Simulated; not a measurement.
**From formation energies to a reaction energy: Al4N**

Computed with DFT PBE, scalar-relativistic, plane waves, PAW. All cells share a 420 eV cutoff and Γ-centred k meshes spaced at most about 0.3 Å⁻¹ (about 0.25 or finer for metals, 2π included). No spin polarisation.

The zero of energy is the elements' standard structures at the same level (N₂ as a molecule); no fitted shifts are applied.

Temperature and zero-point effects are left out.

A trial structure of Al4N (reached from: 4-, 5-connected net, elements by coordination, changed on relaxing; relaxed: space group I4/m (No. 87), a = 5.284 Å, c = 5.540 Å) has a formation energy of 0.033 eV/atom. At its composition the lowest mixture among the elements and 1 reference phase computed alike (others may be missing) consists of these:

```tsv
phase	source	ΔE_f (eV/atom)
Al (solid)	element	0.000
AlN (P6_3mc)	Materials Project	-1.368
```

**Question.** Write the balanced decomposition and find its energy per atom, per formula unit and per mole of formula units.

**Answer.** Balancing Al and N gives Al4N → 3 Al + AlN. The left side holds 5 atoms, and the products take 3/5 (Al) and 2/5 (AlN) of them. The mixture therefore lies at 3/5 × (0.000) + 2/5 × (-1.368) = -0.547 eV/atom. The reaction energy is -0.547 − (0.033) = -0.580 eV/atom. Times 5 atoms that is -2.900 eV per Al4N, and times 96.485 it is -280 kJ per mole of Al4N. Decomposition is downhill, so the trial structure is unstable against this mixture.
